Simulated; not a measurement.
Input:

CaSi$_{3}$Ir:
```xyz
5
Lattice="-2.1078 2.1078 4.9502 2.1078 -2.1078 4.9502 2.1078 2.1078 -4.9502" Properties=species:S:1:pos:R:3 pbc="T T T"
Ca     0.0000     0.0000     9.8996
Si     0.0000     0.0000     4.0447
Si     2.1078     0.0000     2.5667
Si     0.0000     2.1078     2.5667
Ir     0.0000     0.0000     6.4071
```

This is the PBE-relaxed structure.

All from PBE in a plane-wave PAW code, unless another level is named. Predict the electronic character.

metallic (no gap).

And the formation energy from the elements (no fitted shifts)?

-0.63 eV/atom.

Predict the density of states at the Fermi level.

0.38 states/eV per atom (mean over ±0.08 eV).

Space group I4mm. The first step of the workflow began from a Materials Project structure, measured or hypothetical; the Crystallography Open Database copy checked does not list it. Whether it is the stable phase at ambient conditions was not checked. The PBE relaxation kept the symmetry of its start; its stability against distortions is not shown here. The run is not spin-polarised. The references are the lowest solids computed at this level, not always the standard phases. Spin–orbit coupling is left out wherever it is not named.

Potentials: the later of the program's two PAW sets.
